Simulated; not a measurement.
Na2CO3:
```yaml
crystal:
  lattice:
    - [5.27554, 0.00000, 0.00000]
    - [-2.63777, 4.56875, 0.00000]
    - [0.00000, 0.00000, 6.35363]
  atoms:
    - { symbol: Na, position: [0.33333, 0.66667, 0.25000] }
    - { symbol: Na, position: [0.66667, 0.33333, 0.75000] }
    - { symbol: Na, position: [0.00000, 0.00000, 0.50000] }
    - { symbol: Na, position: [0.00000, 0.00000, 0.00000] }
    - { symbol: C, position: [0.66667, 0.33333, 0.25000] }
    - { symbol: C, position: [0.33333, 0.66667, 0.75000] }
    - { symbol: O, position: [0.80855, 0.61710, 0.25000] }
    - { symbol: O, position: [0.19145, 0.38290, 0.75000] }
    - { symbol: O, position: [0.19145, 0.80855, 0.75000] }
    - { symbol: O, position: [0.80855, 0.19145, 0.25000] }
    - { symbol: O, position: [0.38290, 0.19145, 0.25000] }
    - { symbol: O, position: [0.61710, 0.80855, 0.75000] }
```

Relaxed with PBE. Special points in fractions of this cell's reciprocal vectors: Γ (0.000, 0.000, 0.000); M (0.500, 0.000, 0.000); K (0.333, 0.333, 0.000); A (0.000, 0.000, 0.500); L (0.500, 0.000, 0.500); H (0.333, 0.333, 0.500).

Problem. List the band energies nearest the valence-band maximum at these points for PBE (plane waves, PAW).

Solution. In eV from the valence-band maximum; about four levels below and three above (degenerate sets whole), none deeper than 8.9 eV; points with the same levels are listed once.

| k | below | above |
|---|---|---|
| Γ | -1.70 -1.70 -0.10 0.00 | 3.19 4.66 5.36 |
| M | -1.60 -1.58 -0.52 -0.48 | 4.87 5.45 5.46 |
| K | -1.79 -1.79 -1.52 -0.63 -0.63 | 5.51 5.51 5.51 5.51 |
| A | -1.65 -1.65 -1.65 -1.65 -0.05 -0.05 | 4.38 4.38 5.28 5.28 |
| L | -1.69 -1.69 -0.48 -0.48 | 5.39 5.39 5.87 5.87 |
| H | -1.82 -1.82 -0.59 -0.59 | 5.48 5.48 6.11 6.11 |

Space group P6_3/mmc. The first step of the workflow began from a Materials Project structure, measured or hypothetical; the Crystallography Open Database copy checked does not list it. COD files the formula under space group No. 12, so this cell is another polymorph or a model. Its standing as an ambient phase is unchecked. Symmetry was held in the PBE relaxation; its stability against distortions is not shown here.

Potentials: the later of the program's two PAW sets.
